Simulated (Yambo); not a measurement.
Absorption of KPO2H2 (space group C2/c, No. 15) with and without the electron-hole interaction (Yambo, PBEsol bands; 4×4×2 mesh, 14 valence and 20 conduction bands, static screening with 95 bands and a 3 Ry block, scissor 3.12 eV, Tamm-Dancoff; field along x). Axes are Cartesian, with cell vectors (Å) (3.71, -3.73, 0.00), (3.71, 3.73, 0.00), (-3.11, 0.00, 6.59).

| E (eV) | Im ε, BSE | Im ε, independent quasiparticles |
|---|---|---|
| 4.75 | 0.04 | 0.02 |
| 4.85 | 0.04 | 0.02 |
| 4.95 | 0.04 | 0.02 |
| 5.05 | 0.04 | 0.02 |
| 5.15 | 0.05 | 0.02 |
| 5.25 | 0.05 | 0.02 |
| 5.35 | 0.06 | 0.02 |
| 5.45 | 0.06 | 0.02 |
| 5.55 | 0.07 | 0.02 |
| 5.65 | 0.08 | 0.02 |
| 5.75 | 0.09 | 0.02 |
| 5.85 | 0.11 | 0.02 |
| 5.95 | 0.14 | 0.02 |
| 6.05 | 0.15 | 0.02 |
| 6.15 | 0.16 | 0.03 |
| 6.25 | 0.19 | 0.03 |
| 6.35 | 0.24 | 0.03 |
| 6.45 | 0.34 | 0.03 |
| 6.55 | 0.53 | 0.03 |
| 6.65 | 0.83 | 0.03 |
| 6.75 | 1.00 | 0.03 |
| 6.85 | 1.29 | 0.04 |
| 6.95 | 1.64 | 0.04 |
| 7.05 | 1.26 | 0.04 |
| 7.15 | 0.94 | 0.04 |
| 7.25 | 0.87 | 0.05 |
| 7.35 | 0.82 | 0.05 |
| 7.45 | 0.74 | 0.05 |
| 7.55 | 0.67 | 0.06 |
| 7.65 | 0.69 | 0.06 |
| 7.75 | 0.84 | 0.07 |
| 7.85 | 0.98 | 0.07 |
| 7.95 | 1.17 | 0.08 |
| 8.05 | 1.49 | 0.09 |
| 8.15 | 1.61 | 0.11 |
| 8.25 | 1.76 | 0.13 |
| 8.35 | 2.10 | 0.17 |
| 8.45 | 2.52 | 0.22 |
| 8.55 | 2.85 | 0.31 |
| 8.65 | 3.22 | 0.42 |
| 8.75 | 3.66 | 0.58 |
| 8.85 | 3.60 | 0.73 |
| 8.95 | 3.24 | 0.71 |
| 9.05 | 2.91 | 0.80 |
| 9.15 | 2.71 | 0.95 |
| 9.25 | 2.65 | 1.08 |
| 9.35 | 2.76 | 1.23 |
| 9.45 | 2.92 | 1.20 |
| 9.55 | 2.80 | 1.16 |
| 9.65 | 2.55 | 1.08 |
| 9.75 | 2.51 | 1.06 |
| 9.85 | 2.77 | 1.25 |
| 9.95 | 3.29 | 1.47 |
| 10.05 | 3.48 | 1.58 |
| 10.15 | 2.64 | 1.68 |
| 10.25 | 1.87 | 1.78 |
| 10.35 | 1.50 | 1.91 |
| 10.45 | 1.33 | 2.03 |
| 10.55 | 1.36 | 2.16 |
| 10.65 | 1.47 | 2.25 |
| 10.75 | 1.51 | 2.24 |
| 10.85 | 1.56 | 2.32 |
| 10.95 | 1.69 | 2.48 |
| 11.05 | 1.84 | 2.63 |
| 11.15 | 1.84 | 2.78 |
| 11.25 | 1.87 | 2.81 |
| 11.35 | 1.92 | 2.64 |
| 11.45 | 1.97 | 2.66 |
| 11.55 | 2.01 | 2.93 |
| 11.65 | 1.96 | 3.11 |

The scissor comes from a G0W0 run whose convergence isn't established. Broadening 0.15 eV. The band window holds all transitions up to 14.9 eV. Fine structure above the onset can come from the mesh.

Geometry of the Materials Project entry, not relaxed at this level; primitive cell a = 5.2559 Å, b = 5.2559 Å, c = 7.2889 Å, α = 107.51°, β = 107.51°, γ = 90.30°.

The structure is a Materials Project entry; no match was found in the copy of COD used, and its stability was not checked.
